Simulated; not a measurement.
Relaxed candidate structures of As:

A. Pmna (No. 53), oP4; a = 3.666 Å, b = 5.627 Å, c = 4.415 Å, α = 90.00°, β = 90.00°, γ = 90.00°; As 4h (0.000, 0.722, 0.062)

B. Imma (No. 74), oI8; a = 3.644 Å, b = 11.984 Å, c = 4.586 Å, α = β = γ = 90.00°; As 8h (0.000, 0.100, 0.068)

C. P6₃/mmc (No. 194), hP4; a = b = 4.416 Å, c = 5.424 Å, α = β = 90.00°, γ = 120.00°; As 2b (0.000, 0.000, 0.250); As 2c (0.333, 0.667, 0.250)

Task: Put the candidates in order of energy per atom, lowest first, for r2SCAN+rVV10 (plane waves to 500 eV, PAW, scalar-relativistic).

Result: A (reference), B (+0.03 eV/atom), C (+0.48 eV/atom)

Grey arsenic (R-3m), the stable phase in experiment, and black arsenic (Cmce, oS8) are not among these. At this level the two are nearly equal in energy, too close to order here; black arsenic lies 0.01 eV/atom below the lowest of them. Each run could gain symmetry but not lose that of its start, so entries can be saddle points. All of these are generated cells (placed on structure types, drawn at random, substituted or restacked) that were not matched to a known phase here. Energies are at zero temperature and pressure, without zero-point motion. No spin polarisation in the result.
